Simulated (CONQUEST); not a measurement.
A self-consistent single point of BN (Cmcm, 8 atoms in the cell; from Materials Project mp-7991, changed as shown) with CONQUEST.

Computed with PBE, numerical atomic orbitals double-zeta with polarisation (the shipped basis), PseudoDojo norm-conserving potentials made for PBE (CONQUEST 1.3).

The change in words: lattice vector a scaled by 0.99. Reference geometry (P6_3/mmc):
```
BN
1.0
    2.50164     0.00000     0.00000
    0.00000     4.33297     0.00000
    0.00000     0.00000     7.36932
B N
4 4
Direct
  0.50000   0.16667   0.75000
  0.00000   0.33333   0.25000
  0.00000   0.66667   0.75000
  0.50000   0.83333   0.25000
  0.00000   0.00000   0.75000
  0.00000   0.00000   0.25000
  0.50000   0.50000   0.75000
  0.50000   0.50000   0.25000
```

Reference input (self-consistent single point, DFT, PBE, numerical atomic orbitals double-zeta with polarisation (the shipped basis), PseudoDojo norm-conserving potentials made for PBE): basis = DZP; Diag.MPMeshX, Y, Z = 8 4 4; potentials = PseudoDojo norm-conserving PBE; Grid.GridCutoff = 175 Ha; DM.SolutionMethod = diagon; Diag.SmearingType = 1; Diag.kT = 0.000735 Ha; Diag.GammaCentred = true; Diag.MPOrder = 0; minE.SCTolerance = 1.0e-07; SC.MaxIters = 100; SC.LinearMixingFactor = 0.5. This run's input differs from it in these lines:

```diff
@@ -33,3 +33,3 @@
 # file: BN.in
-     4.727414462      0.000000000      0.000000000
+     4.680141074      0.000000000      0.000000000
      0.000000000      8.188122827      0.000000000
@@ -37,10 +37,10 @@
 8
-    2.363707231     1.364689867    10.444497394  1 T T T
+    2.340070537     1.364689867    10.444497394  1 T T T
     0.000000000     2.729371546     3.481499131  1 T T T
     0.000000000     5.458751281    10.444497394  1 T T T
-    2.363707231     6.823432960     3.481499131  1 T T T
+    2.340070537     6.823432960     3.481499131  1 T T T
     0.000000000     0.000000000    10.444497394  2 T T T
     0.000000000     0.000000000     3.481499131  2 T T T
-    2.363707231     4.094061413    10.444497394  2 T T T
-    2.363707231     4.094061413     3.481499131  2 T T T
+    2.340070537     4.094061413    10.444497394  2 T T T
+    2.340070537     4.094061413     3.481499131  2 T T T
```

Output (repeated stretches shortened):

```
    new_SC_potl: Starting.  Tolerance:  0.10000E-06

    PulayMixSC: Starting Pulay mixing, A_up =  0.500 A_dn =  0.500
    PulayMixSC: Spin non-polarised calculation.
          Harris-Foulkes Energy            :     -1463.260036065892336 eV
          (TS=0 as O(N) or entropic contribution is negligible)
          DFT Total Energy                 :     -1451.669621606276451 eV
          Total number of electrons        :        32.000000000001101
    PulayMixSC: Pulay iteration     1 residual:              0.11057E-01
          Harris-Foulkes Energy            :     -1458.314402897584841 eV
   [... lines left out ...]
          (TS=0 as O(N) or entropic contribution is negligible)
          DFT Total Energy                 :     -1457.862507734047767 eV
          Total number of electrons        :        32.000013895454678
    PulayMixSC: Pulay iteration     7 residual:              0.29914E-06
          Harris-Foulkes Energy            :     -1457.862507736187126 eV
          (TS=0 as O(N) or entropic contribution is negligible)
          DFT Total Energy                 :     -1457.862507735952931 eV
          Total number of electrons        :        32.000013894270097
    PulayMixSC: Pulay iteration     8 residual:              0.68243E-07
    PulayMixSC: Reached SCF tolerance of  0.68243E-07 after      8 iterations
      | Number of electrons      =        32.000014
      |* band energy as 2Tr[K.H] =      -479.764217846614201 eV
      |  screened ion-ion energy =      -957.613073641550386 eV
      |  Ha correction           =       -82.882186324863568 eV
      |  XC correction           =        62.396966436285744 eV
      |* Harris-Foulkes energy   =     -1457.862507736187126 eV
      |* DFT total energy        =     -1457.862507735952931 eV
      |  estimated accuracy      =        -0.000000000234145 eV

    force: Forces on atoms (eV/a0)
    force:  Atom   X              Y              Z
    force:     1  -0.0001571730   0.0780584283  -0.0000000004
    force:     2  -0.0001571738  -0.0780584228   0.0000000004
   [... lines left out ...]
    force: Maximum force :        0.08050171(eV/a0) on atom         8 in y direction
   [... lines left out ...]
    force: Force Residual:        0.07928955 eV/a0
    force: Total stress:        -16.51304626    -0.00000001     0.00000000 GPa
                            -0.00000002    -9.37730067    -0.00000000
                             0.00000000     0.00000000    -0.19408170
    force: Average pressure:      8.69480954 GPa

    force: Finished force
    get_E_and_F: Change in energy during last step of electronic optimisation:  0.11226E-09
```

The run converged in 8 iterations. CONQUEST prints the stress tensor with tension positive. Against the reference run the free energy rises by 7.5 meV/atom and the pressure goes from 5.36 to 8.69 GPa.

The program uses no crystal symmetry, so grid and mesh can part values that symmetry would make equal. The atom-centred basis is finite, which shifts total energies, pressures and forces against plane waves. The structure comes from a collection of computed structures, made at another level of theory; the collection holds predicted forms beside known ones.

Cost on one core: very roughly 70 core-seconds.
